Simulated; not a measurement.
Relaxed bulk YSi2:

```yaml
crystal:
  lattice:
    - [4.10173, 0.00000, 0.00000]
    - [-2.05086, 3.55220, 0.00000]
    - [0.00000, 0.00000, 3.95777]
  atoms:
    - { symbol: Y, position: [0.00000, 0.00000, 0.00000] }
    - { symbol: Si, position: [0.33333, 0.66667, 0.50000] }
    - { symbol: Si, position: [0.66667, 0.33333, 0.50000] }
```

Miller indices refer to the conventional cell of P6/mmm (No. 191), a = 4.102 Å, b = 4.102 Å, c = 3.958 Å, α = 90.00°, β = 90.00°, γ = 120.00°.

The (101) slab of 15 planes, 11.5 Å thick with 15 Å of vacuum as cut; outer planes Si (top) and Si (bottom).

These are results of an electronic-structure code, DFT PBE, scalar-relativistic, plane waves, PAW, not measurements. Settings: cutoff 420 eV, Γ-centred mesh 9×7×1 on the computed 15-atom cell, Gaussian smearing of 0.10 eV; no spin polarisation. The cell repeats along c with a dipole correction in the vacuum.

The slab's middle planes relax by over 3 % too, so it holds no bulk-like region. 

Results for the relaxed slab:

* Surface energy (mean of both faces): 0.58 J/m²
* Work function: 4.03 eV

Relaxation lowers the energy by 0.151 J/m² a face; the largest move is 0.345 Å.

| plane (bottom to top) | atoms | spacing to next, bulk (Å) | relaxed (Å) | change (%) |
| --- | --- | --- | --- | --- |
| 1 | Si | 0.441 | 0.701 | +59.1 |
| 2 | Y | 0.441 | 0.021 | -95.2 |
| 3 | Si | 1.762 | 2.030 | +15.2 |
| 4 | Si | 0.441 | 0.429 | -2.6 |
| 5 | Y | 0.441 | 0.392 | -11.1 |
| 6 | Si | 1.762 | 1.810 | +2.7 |
| 7 | Si | 0.441 | 0.405 | -8.0 |
| 8 | Y | 0.441 | 0.405 | -8.0 |
| 9 | Si | 1.762 | 1.810 | +2.7 |
| 10 | Si | 0.441 | 0.392 | -11.1 |
| 11 | Y | 0.441 | 0.429 | -2.6 |
| 12 | Si | 1.762 | 2.030 | +15.2 |
| 13 | Si | 0.441 | 0.021 | -95.2 |
| 14 | Y | 0.441 | 0.701 | +59.1 |
| 15 | Si |  |  |  |

Wall times, where recorded: PBE cell relaxation (3 atoms), 4.9 s on 4 threads of Arm Neoverse V2; PBE single point (2 runs, 3 to 15 atoms), 5.2 to 56 s each on 4 threads of Arm Neoverse V1; PBE relaxation (15 atoms), 4.3 min on 4 threads of Arm Neoverse V1. Launch command: `dft run input.yaml --threads 4 --pin off --max-ram 8192MiB --backend cpu --events-out ev --progress --plain --runs-dir out`. The times give a sense of scale, and aren't a controlled comparison. The hosts were shared, and the program was a development build.
